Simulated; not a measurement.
Crystals of one structure type (wurtzite) and one family of elements, relaxed and computed with DFT-PBEsol with PAW potentials.

```
crystal  K_Hill (GPa)  G_Hill (GPa)
-------  ------------  ------------
InP              66.7             ?
GaAs             69.3          42.6
AlAs             72.2          38.1
AlP              86.9          44.0
BP                170           164
GaN               189           107
BN                385           389
```

Problem. Fit a straight line to ln G against ln K and predict the withheld value.

Solution. Least squares on the 6 shown rows: ln G = 1.34 × ln K + (-2.061), with a scatter of 18 %. For InP this gives 35.4. The run itself gave 31.8, within the scatter.

Not the usual ambient phase: InP, wurtzite; GaAs, wurtzite; AlAs, wurtzite; AlP, wurtzite; BP, wurtzite; BN, wurtzite. All cells were relaxed under the symmetry of their starts (and spin orders); stability against distortions was not tested throughout. Spin–orbit coupling is left out wherever it is not named.

Potentials: the later of the program's two PAW sets.
